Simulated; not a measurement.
**Two states of MnCl2**

```
Mn Cl
1.0
     5.92101    0.00000    0.00000
     0.00000    5.92101    0.00000
     0.00000    0.00000    3.89219
Mn Cl
2 4
Direct
  0.00000 0.00000 0.00000
  0.50000 0.50000 0.50000
  0.30400 0.30400 0.00000
  0.69600 0.69600 0.00000
  0.80400 0.19600 0.50000
  0.19600 0.80400 0.50000
```

Level: LDA, with U_eff = 4.81 eV on Mn d (all-electron-ortho-atomic projectors); 420 eV; 4×4×6 Γ-centred mesh; fermi-dirac occupations (width 0.0242 eV); the program, fixed geometry.

State A: Mn1 up, Mn2 up (collinear spin). State B: Mn1 up, Mn2 down (collinear spin).

Which state is lower, and how do they differ?

State B is lower by 7.6 meV an atom at zero smearing.

| state | free energy (meV/atom) | largest moment in a small sphere (μB) | net moment (μB/cell) | gap on mesh (eV) | pressure (GPa) | largest force (eV/Å) |
| --- | --- | --- | --- | --- | --- | --- |
| A | 7.6 | 4.50 | 10.00 | 3.06 | -2.4 | 0.02 |
| B | 0.0 | 4.47 | 0.00 | 3.82 | -2.7 | 0.01 |

Origin: a known structure type with other elements, at an estimated volume, so it need not be a known compound.

Timing: of two timed runs behind this (inputs of 6 atoms), the shorter needed 44 s of wall time and the longer 61 s, on one thread (processor not recorded). The program was a development build.
